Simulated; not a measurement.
BaF₂:
```xyz
6
Lattice="4.3108 0.0000 0.0000 -2.1554 3.7333 0.0000 0.0000 0.0000 5.7899" Properties=species:S:1:pos:R:3 pbc="T T T"
Ba     0.0000     2.4888     1.4475
Ba     2.1554     1.2444     4.3424
F      0.0000     0.0000     2.8949
F      0.0000     0.0000     0.0000
F      2.1554     1.2444     1.4475
F      0.0000     2.4888     4.3424
```

x, y and z are the axes in which the lattice vectors are written.

### Question
Give the high-frequency dielectric tensor and the Born effective charge tensors of the independent atoms from DFPT, LDA in a plane-wave PAW code.

### Answer

ε∞:
```
2.92  0.00  0.00
0.00  2.92  0.00
0.00  0.00  2.74
```
Z* of atom 1 (Ba), rows: field, columns: displacement, in e:
```
2.98  0.00  0.00
0.00  2.98  0.00
0.00  0.00  2.36
```
Z* of atom 3 (F), rows: field, columns: displacement, in e:
```
-1.44   0.00   0.00
 0.00  -1.44   0.00
 0.00   0.00  -1.17
```
Z* of atom 5 (F), rows: field, columns: displacement, in e:
```
-1.54   0.00   0.00
 0.00  -1.54   0.00
 0.00   0.00  -1.18
```

Space group P6_3/mmc. The workflow started from a Materials Project entry (that database holds measured and hypothetical structures alike); the Crystallography Open Database copy checked does not list it. It is not the phase usual at ambient conditions (space group No. 225). Symmetry was held in the LDA relaxation. At this level the phase is dynamically unstable (imaginary phonons). Scalar-relativistic: spin–orbit coupling is off unless named, which matters more the heavier the elements.

Potentials: the later of the program's two PAW sets.
